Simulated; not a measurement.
Given:

CaAs2Ru2:
```cif
data_As2CaRu2
_chemical_formula_sum 'Ca1 As2 Ru2'
_space_group_name_H-M_alt 'P 1'
_space_group_IT_number 1
_cell_length_a 5.99373
_cell_length_b 5.99373
_cell_length_c 5.99373
_cell_angle_alpha 138.873
_cell_angle_beta 138.873
_cell_angle_gamma 59.568
loop_
_space_group_symop_operation_xyz
  'x, y, z'
loop_
_atom_site_label
_atom_site_type_symbol
_atom_site_fract_x
_atom_site_fract_y
_atom_site_fract_z
_atom_site_occupancy
Ca1 Ca 0.00000 0.00000 0.00000 1
As1 As 0.36701 0.36701 0.00000 1
As2 As 0.63299 0.63299 0.00000 1
Ru1 Ru 0.25000 0.75000 0.50000 1
Ru2 Ru 0.75000 0.25000 0.50000 1
```

This is the PBE-relaxed structure.

Question: All from PBE (plane waves, PAW), unless another level is named. Estimate the electronic character.

Answer: metallic (no gap).

Question: Next, the formation energy from the elements (no fitted shifts)?

Answer: -0.64 eV/atom.

Question: And the density of states at the Fermi level?

Answer: 0.30 states/eV per atom (mean over ±0.08 eV).

Question: Next, the gap with spin–orbit coupling?

Answer: none (metallic).

Space group I4/mmm. The first step of the workflow began from a Materials Project structure, measured or hypothetical; the Crystallography Open Database copy checked does not list it. Whether it is the stable phase at ambient conditions was not checked. Symmetry was held in the PBE relaxation; of distortions, only those at the zone centre were tested. The run is not spin-polarised. The references are the lowest solids computed at this level, not always the standard phases. Spin–orbit coupling is left out wherever it is not named.

Potentials: the later of the program's two PAW sets.
